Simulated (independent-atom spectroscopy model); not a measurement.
Ion backscattering of TbFe₁₁Re

Material: TbFe₁₁Re, density 9.369 g/cm³ (from a DFT-relaxed cell). Calculated for a thin film: kinematic factor at the mean atomic weight, Rutherford cross section in the laboratory frame with L'Ecuyer screening, area = atoms × cross section. Energy loss, isotope splitting and nuclear resonances are left out, resolution is ideal, and atoms about as light as the ion give no peak.

Conditions: 2 MeV ⁴He ions, scattering angle 170°.

| energy (keV) | assignment | relative intensity | kinematic factor | cross section (b/sr) |
| --- | --- | --- | --- | --- |
| 1504 | Fe | 100.0 | 0.7520 | 0.877 |
| 1810 | Tb | 56.8 | 0.9048 | 5.48 |
| 1836 | Re | 75.4 | 0.9182 | 7.28 |
